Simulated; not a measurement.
## Computed energy against volume: Ta2O5 (space group Pmmm)

Ta2O5 (space group Pmmm)

```cif
data_O5Ta2
_chemical_formula_sum 'Ta2 O5'
_space_group_name_H-M_alt 'P 1'
_space_group_IT_number 1
_cell_length_a 3.67004
_cell_length_b 3.85904
_cell_length_c 6.43317
_cell_angle_alpha 90.000
_cell_angle_beta 90.000
_cell_angle_gamma 90.000
loop_
_space_group_symop_operation_xyz
  'x, y, z'
loop_
_atom_site_label
_atom_site_type_symbol
_atom_site_fract_x
_atom_site_fract_y
_atom_site_fract_z
_atom_site_occupancy
Ta1 Ta 0.50000 0.00000 0.50000 1
Ta2 Ta 0.00000 0.00000 0.00000 1
O1 O 0.50000 0.50000 0.50000 1
O2 O 0.00000 0.00000 0.67925 1
O3 O 0.00000 0.00000 0.32075 1
O4 O 0.00000 0.50000 0.00000 1
O5 O 0.50000 0.00000 0.00000 1
```

This relaxed cell (volume V₀) is scaled evenly in all directions, its shape held. The atoms relax within the cell's symmetry.

Computed with PBEsol (plane waves to 420 eV, PAW, scalar-relativistic). k mesh 9×9×5 (Γ-centred), Fermi-Dirac smearing 0.05 eV. The energy includes the smearing's −TS. Compression counts positive. With the shape held, the modulus is that of even scaling; a crystal free to change shape is softer. Spin-orbit coupling is left out, though Ta is heavy. Ta2O5 is run without spin polarisation. Ta2O5 was relaxed with its symmetry unable to fall. This structure of Ta2O5 comes from the Materials Project and wasn't matched to a measured cell, so whether it has been observed is unchecked. The zero of ΔE is the relaxed starting cell.

```tsv
V (Å³/cell)	ΔE (kJ/mol of atoms)	P (GPa)
85.65	3.82	17.2
86.56	2.61	13.9
87.47	1.64	10.8
88.38	0.91	7.9
89.29	0.39	5.1
90.20	0.10	2.5
91.11	0.00	0.0
92.02	0.09	-2.4
92.93	0.37	-4.6
93.85	0.81	-6.7
94.76	1.42	-8.7
95.67	2.18	-10.6
96.58	3.08	-12.4
```

What the scan shows:

* **Pressure at the smallest volume**: 17.2 GPa
* **Energy cost of the largest compression**: 39.6 meV/atom
* **Energy cost of the largest expansion**: 31.9 meV/atom
* **Bulk modulus at fixed cell shape B₀ (third-order Birch-Murnaghan fit)**: 242 GPa
* **Pressure derivative B₀′ (fit)**: 4.3
* **Equilibrium volume of the fit**: 13.02 Å³/atom
* **Pressure for 5 % compression (fit)**: 13.9 GPa

The 13 points together took very roughly 5 core-minutes.

(Under strain, the slope of the energy per volume gives the stress and its curvature an elastic modulus.)
